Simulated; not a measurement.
K2RbLaV2O8 in space group P-3m1 (No. 164; Pearson symbol hP14) under volume change, r²SCAN (plane waves, PAW), shape and atoms relaxed at each volume.

| V (Å³/atom) | E − E(relaxed) (meV/atom) | P (GPa) | gap on the k-mesh (eV) |
|---|---|---|---|
| 16.237 | 22.9 | 5.02 | 3.95 |
| 16.772 | 9.5 | 3.03 | 3.94 |
| 17.307 | 2.2 | 1.38 | 3.93 |
| 17.842 | 0.0 | -0.01 | 3.91 |
| 18.378 | 2.0 | -1.17 | 3.90 |
| 18.913 | 7.6 | -2.13 | 3.90 |
| 19.448 | 16.1 | -2.93 | 3.89 |

**Question.** What does a third-order Birch–Murnaghan fit give for V₀, B₀ and B′?

**Answer.** V₀ = 17.84 Å³/atom, B₀ = 42.1 GPa, B′ = 5.0.

**Question.** How does the gap respond to pressure near equilibrium?

**Answer.** dE_g/d ln V ≈ -0.3 eV, so dE_g/dP = −(dE_g/d ln V)/B₀ ≈ 7.8 meV/GPa (for the gap sampled on this mesh).

The workflow started from a Materials Project entry (that database holds measured and hypothetical structures alike); the Crystallography Open Database copy checked does not list it. Its standing as an ambient phase is unchecked. The r²SCAN relaxation kept the symmetry of its start; its stability against distortions is not shown here. The run is not spin-polarised. No Hubbard U is applied. Scalar-relativistic: spin–orbit coupling is off unless named, which matters more the heavier the elements.

Potentials: the later of the program's two PAW sets.
